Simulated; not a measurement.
From formation energies to a reaction energy: Sn2As3

Method: DFT PBE, scalar-relativistic, plane waves, PAW. All cells share a 420 eV cutoff and Γ-centred k meshes spaced at most about 0.3 Å⁻¹ (about 0.25 or finer for metals, 2π included). No spin polarisation.

The zero of energy is the elements' standard structures at the same level; no fitted shifts are applied. The references include grey tin.

All energies are static (0 K, no zero-point motion). In Sn2As3 P6/mmm, Sn4As3 R-3m an odd number of electrons in the primitive cell allows no gap without spin; a larger cell or a magnetic state could open one. The reference form of As is held partly by dispersion forces, which this level lacks.

A trial structure of Sn2As3 (reached from: random cell; relaxed: space group P6/mmm (No. 191), a = 5.584 Å, c = 5.410 Å) has a formation energy of 0.268 eV/atom. At its composition the lowest mixture among the elements and 4 reference phases computed alike (others may be missing) consists of these:

```csv
phase,source,ΔE_f (eV/atom)
As (solid),element,-0.001
Sn4As3 (R-3m),COD,-0.074
```

The lowest database cell of As (-0.001) lies slightly below the reference, hence the non-zero entry.

Problem. Write the balanced decomposition and find its energy per atom, per formula unit and per mole of formula units.

Solution. Balancing Sn and As gives 2 Sn2As3 → 3 As + Sn4As3. The left side holds 10 atoms, and the products take 3/10 (As) and 7/10 (Sn4As3) of them. The mixture therefore lies at 3/10 × (-0.001) + 7/10 × (-0.074) = -0.052 eV/atom. The reaction energy is -0.052 − (0.268) = -0.320 eV/atom. Times 5 atoms that is -1.600 eV per Sn2As3, and times 96.485 it is -154 kJ per mole of Sn2As3. Decomposition is downhill, so the trial structure is unstable against this mixture.
